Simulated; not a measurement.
GaScZnO4:
```yaml
crystal:
  lattice:
    - [3.20863, 0.00000, 0.00000]
    - [-1.60432, 2.77876, 0.00000]
    - [0.00000, 0.00000, 40.00000]
  atoms:
    - { symbol: O, position: [0.00000, 0.00000, 0.58515] }
    - { symbol: Ga, position: [0.33333, 0.66667, 0.42839] }
    - { symbol: O, position: [0.33333, 0.66667, 0.47347] }
    - { symbol: Zn, position: [0.66667, 0.33333, 0.58219] }
    - { symbol: O, position: [0.66667, 0.33333, 0.52468] }
    - { symbol: Sc, position: [0.00000, 0.00000, 0.50507] }
    - { symbol: O, position: [0.00000, 0.00000, 0.41485] }
```
Free-standing layer in the xy plane with vacuum along z and no interaction between images.

Relaxed with r²SCAN+D4.

Q: All from plane-wave PAW r²SCAN+D4, unless another level is named. Give the electronic character.

A: metallic.

Q: Give the work function.

A: 5.85 from the upper, 3.77 eV from the lower vacuum level.

Space group P3m1 (InGaZnO4 single slab-type). The layer was typed in or built on a layer type; whether it exists free-standing was not checked. The r²SCAN+D4 relaxation kept the symmetry of its start; whether a distortion lowers the energy is not shown. No spin polarisation was allowed.

Potentials: the later of the program's two PAW sets.
